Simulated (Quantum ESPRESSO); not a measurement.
Field gradients of Tl₄Br₃Cl from a PBE PAW density (pw.x of a modified build of Quantum ESPRESSO, JTH datasets) with the all-electron reconstruction of Petrilli and co-workers, 25 Ha, k-mesh 4×4×4 through Γ:

```
CELL_PARAMETERS angstrom
      6.70356     0.00000     0.00000
      0.00000     6.70356     0.00000
      0.00000     0.00000     6.70356
ATOMIC_POSITIONS crystal
  Tl 0.00000 0.00000 0.00000
  Cl 0.50000 0.00000 0.00000
  Tl 0.00000 0.50000 0.50000
  Br 0.50000 0.50000 0.50000
  Tl 0.50000 0.00000 0.50000
  Br 0.00000 0.00000 0.50000
  Tl 0.50000 0.50000 0.00000
  Br 0.00000 0.50000 0.00000
```
The cell was made here from a computed Materials Project entry: one of 4 Br replaced by Cl, cell and atoms relaxed (PBE without dispersion, pw.x of Quantum ESPRESSO, symmetry kept). The parent is TlBr in Fm-3m; whether this form has been observed was not checked. The swapped cell is a model, not a known phase. Stability against distortions was not tested.

Vzz is the sum of three terms, each taken along its main axis: the smooth valence density, the ions (nucleus and frozen core) with the augmentation charges of all other spheres, and the all-electron minus smooth density in the atom's own sphere. The split hangs on the datasets.  Cores are frozen. Tl had no test against all-electron runs. Spin–orbit coupling is left out, a limit on Tl.

```tsv
site	smooth valence density	ions and other spheres	own sphere	Vzz (a.u.)
Tl1 (atoms 1, 5, 7)	-0.002	0.003	(withheld)	(withheld)
```

Task: Complete the blanks.

Result: 
- Tl1 (atoms 1, 5, 7), own sphere: 0.441
- Tl1 (atoms 1, 5, 7), Vzz (a.u.): 0.442
